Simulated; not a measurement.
**AcBi in the CsCl-type structure**

Method: PBE with spin–orbit coupling; two-component spinors; PAW, 600 eV, 8×8×8 k-mesh, Gaussian smearing of 0.05 eV. The datasets are the program's generated set soft_2.

```
Ac Bi
1.0
     4.17533    0.00000    0.00000
     0.00000    4.17533    0.00000
     0.00000    0.00000    4.17533
Ac Bi
1 1
Direct
  0.00000 0.00000 0.00000
  0.50000 0.50000 0.50000
```

The structure was built from a prototype; whether the compound forms in it isn't claimed.

Q: Which orbitals carry the states at the Fermi level, and how many states are there?

A: Within 0.1 eV of it: Ac 6d 64 %, Bi 6p 28 % (shares among the projected shells; no valence p shell of Ac is among them). The density of states at the Fermi level is about 0.43 states/eV per cell, averaged over 0.3 eV.

Density of states (tetrahedra, averaged over 0.3 eV; states/eV per cell of 2 atoms; energy in eV from the Fermi level):

```csv
E (eV),DOS
-4.60,0.00
-4.30,0.10
-4.00,0.40
-3.70,0.82
-3.40,1.62
-3.10,2.41
-2.80,1.22
-2.50,0.99
-2.20,1.45
-1.90,2.13
-1.60,1.63
-1.30,1.37
-1.00,0.90
-0.70,1.02
-0.40,3.08
-0.10,0.89
0.20,1.47
0.50,2.61
0.80,1.36
1.10,1.00
1.40,0.68
1.70,1.19
2.00,2.54
```

Formal charges Ac³⁺, Bi³⁻ balance and leave closed shells on every ion, yet the run finds no gap: the anions' valence bands overlap the cations' empty bands by 0.2 eV on the mesh. Semilocal functionals make gaps too small, by up to about 1 eV in such compounds, so the real crystal may have a narrow gap or be a semimetal.

Cost: the run behind this (2 atoms in its input, 2 SCF iterations) took 91 s of wall time on 4 threads (processor not recorded). The program was a development build.
